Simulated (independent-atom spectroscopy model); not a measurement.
Simulated for a thin foil from relativistic binary-encounter-Bethe cross sections with tabulated yields, Coster-Kronig feeding and branching; no absorption or detector response. Only a fixed set of main lines is modelled (Kα, Kβ; from Sc Lℓ, Lη, Lα, Lβ1-4,6,15, Lγ1-3; from Gd Mα and Mβ, which are rough), and Siegbahn partners within 80 eV are merged at their weighted mean. Lines under 0.5 % are left out. Conditions: 60 keV beam, spectrum up to 20 keV.

**Question.** Every element of the compound shows at least one peak. Which elements are present, and in what ratio?

```
energy (keV)  relative intensity
       0.677               100.0
       1.254                31.9
       3.313                74.6
       3.590                 8.6
```

In this model the signal per atom, relative to the largest, is 0.671 for the peak at 0.677, 0.855 for the peak at 1.254, 1.00 for the peak at 3.313.

**Answer.** K₂MgF₄. Assignments: 0.677 F Kα1,2, 1.254 Mg Kα1,2, 3.313 K Kα1,2, 3.590 K Kβ1,3. Intensity over signal per atom gives F 100.0/0.671 ≈ 150, Mg 31.9/0.855 ≈ 37, K 74.6/1.00 ≈ 75, in the ratio 4 : 1 : 2.
